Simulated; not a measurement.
# How far is this ZnCd2S3 from the hull?

Computed with DFT PBE, scalar-relativistic, plane waves, PAW. All cells share a 420 eV cutoff and Γ-centred k meshes spaced at most about 0.3 Å⁻¹ (2π included). No spin polarisation.

Formation energies are uncorrected and refer to the elements' standard structures at the same level.

All energies are static (0 K, no zero-point motion). The reference form of S is held partly by dispersion forces, which this level lacks.

The competitors are the elements and 9 reference phases of this chemical system (from databases or known types, among them Cd2S, CdS, CdS2, Zn3Cd, Zn3CdS4, ZnCd3S4, ZnCdS2, ZnS), relaxed at the same level; other known phases may be missing.

The candidate was reached from: Zn/Cd ordered on a cell of ZnS.

```yaml
crystal:
  lattice:
    - [4.06742, 0.00000, 0.00000]
    - [-2.03371, 3.52249, 0.00000]
    - [0.00000, 0.00000, 20.12484]
  atoms:
    - { symbol: Zn, position: [0.00000, 0.00000, 0.99998] }
    - { symbol: Zn, position: [0.00000, 0.00000, 0.49998] }
    - { symbol: Cd, position: [0.33333, 0.66667, 0.16385] }
    - { symbol: Cd, position: [0.66667, 0.33333, 0.66385] }
    - { symbol: Cd, position: [0.66667, 0.33333, 0.33823] }
    - { symbol: Cd, position: [0.33333, 0.66667, 0.83823] }
    - { symbol: S, position: [0.00000, 0.00000, 0.11690] }
    - { symbol: S, position: [0.00000, 0.00000, 0.61690] }
    - { symbol: S, position: [0.33333, 0.66667, 0.29058] }
    - { symbol: S, position: [0.66667, 0.33333, 0.79058] }
    - { symbol: S, position: [0.66667, 0.33333, 0.46546] }
    - { symbol: S, position: [0.33333, 0.66667, 0.96546] }
```

Q: Into what would it decompose?

A: Its formation energy is -0.685 eV/atom. The lowest competing mixture at this composition is this:

| phase | space group | source | share of atoms | ΔE_f (eV/atom) |
| --- | --- | --- | --- | --- |
| CdS | P6_3mc (No. 186) | COD | 0.6667 | -0.660 |
| ZnS | F-43m (No. 216) | COD | 0.3333 | -0.822 |

The mixture lies at -0.714 eV/atom, and the candidate lies 29 meV/atom above it. The candidate matches no cell in the subsets of the Crystallography Open Database and the Materials Project at hand. Such a margin is small enough for a metastable phase. Whether it is a true minimum wasn't tested by phonons.
